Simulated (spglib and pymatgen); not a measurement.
HfSi in Pnma

```cif
data_Hf4Si4
_chemical_formula_sum 'Hf4 Si4'
_space_group_name_H-M_alt 'Pnma'
_space_group_IT_number 62
_space_group_name_Hall '-P 2ac 2n'
_cell_length_a 6.86240
_cell_length_b 3.76823
_cell_length_c 5.22345
_cell_angle_alpha 90.000
_cell_angle_beta 90.000
_cell_angle_gamma 90.000
loop_
_atom_site_label
_atom_site_type_symbol
_atom_site_symmetry_multiplicity
_atom_site_Wyckoff_symbol
_atom_site_fract_x
_atom_site_fract_y
_atom_site_fract_z
_atom_site_occupancy
Hf1 Hf 4 c 0.17514 0.25000 0.12561 1
Si1 Si 4 c 0.04312 0.25000 0.63913 1
```

Q: Do the factor-group analysis of the Γ-point phonons.

A: Point group mmm, 8 atoms in the primitive cell, 24 modes. Γ = 4Ag + 2B1g + 4B2g + 2B3g + 2Au + 4B1u + 2B2u + 4B3u. Acoustic: B1u + B2u + B3u. IR active: 3B1u + B2u + 3B3u. Raman active: 4Ag + 2B1g + 4B2g + 2B3g. Silent: 2Au. (Labels as in phonopy's character tables, standard setting.)

The structure is the DFT-relaxed one (GGA, GGA+U or r2SCAN) of Materials Project entry mp-1042. (spglib and pymatgen; tolerance 0.01 Å.)
